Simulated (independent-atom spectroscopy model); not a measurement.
**Simulated characterisation of CsCu₄S₃**

Density 5.257 g/cm³ (from a DFT-relaxed cell); formula mass 483 g/mol; mass fractions Cs 27.5 %, Cu 52.6 %, S 19.9 %.

**Electron-excited X-ray lines.** Line intensities are computed for a thin foil, without absorption or detector efficiency. Only a fixed set of main lines is modelled (Kα, Kβ; from Sc Lℓ, Lη, Lα, Lβ1-4,6,15, Lγ1-3; from Gd Mα and Mβ, which are rough), and Siegbahn partners within 80 eV are merged at their weighted mean. Lines under 0.5 % are left out.

Conditions: 200 keV beam, spectrum up to 40 keV.

| energy (keV) | assignment | relative intensity |
| --- | --- | --- |
| 0.811 | Cu Lℓ | 6.2 |
| 0.831 | Cu Lη | 1.5 |
| 0.929 | Cu Lα1,2 | 100.0 |
| 0.949 | Cu Lβ1 | 25.7 |
| 1.022 | Cu Lβ3,4 | 5.1 |
| 2.307 | S Kα1,2 | 70.1 |
| 2.464 | S Kβ1,3 | 4.3 |
| 3.795 | Cs Lℓ | 0.89 |
| 4.285 | Cs Lα1,2 | 23.2 |
| 4.620 | Cs Lβ1 | 10.4 |
| 4.690 | Cs Lβ3,4 | 4.1 |
| 4.935 | Cs Lβ2,15 | 3.5 |
| 5.281 | Cs Lγ1 | 1.6 |
| 5.549 | Cs Lγ2,3 | 0.92 |
| 8.041 | Cu Kα1,2 | 95.5 |
| 8.905 | Cu Kβ1,3 | 12.8 |
| 30.625 | Cs Kα2 | 1.8 |
| 30.973 | Cs Kα1 | 3.3 |
| 34.964 | Cs Kβ1,3 | 0.97 |

**X-ray optical constants.** With n = 1 − δ + iβ, δ and β are computed by summing Henke factors over the formula unit; they are rough near edges. The attenuation length counts photoabsorption alone, and no critical angle is given where β exceeds 0.3 δ.

```tsv
hν (eV)	δ	β	attenuation length (μm)	critical angle (°)
55.9	5.011e-02	4.119e-02	0.0428	–
91.84	1.405e-02	3.590e-02	0.0299	–
277	7.171e-03	4.220e-03	0.0844	–
1450	4.250e-04	1.429e-04	0.476	–
2293.2	1.771e-04	2.919e-05	1.47	1.08
8047.8	1.474e-05	8.593e-07	14.3	0.311
17479.3	3.259e-06	1.137e-07	49.6	0.146
```

The total electron density is 1.43 per Å³.

**Electron mean free paths.** Computed with TPP-2M (inelastic) and free-atom Dirac partial waves (elastic, transport); the effective attenuation length for overlayers is L = λ(1 − 0.738 ω) with albedo ω = λ/(λ + λ_tr). The TPP-2M gap parameter is set to 0, which shortens the paths if the solid is an insulator. Both formulas are extrapolated above 2 keV.

TPP-2M valence count per formula unit: 63; free-electron plasmon energy 23.8 eV.

```
energy (eV)  inelastic λ (nm)  elastic (nm)  transport (nm)  albedo  attenuation length (nm)
        100             0.502         0.423           0.920   0.353                    0.371
        291             0.813         0.606            1.67   0.327                    0.617
        500              1.16         0.787            2.80   0.293                    0.908
        805              1.63          1.02            4.86   0.251                     1.33
       1000              1.92          1.15            6.35   0.232                     1.59
       1400              2.48          1.39            9.89   0.201                     2.11
       2000              3.29          1.72            16.1   0.169                     2.88
       5000              6.94          3.08            62.3   0.100                     6.43
```
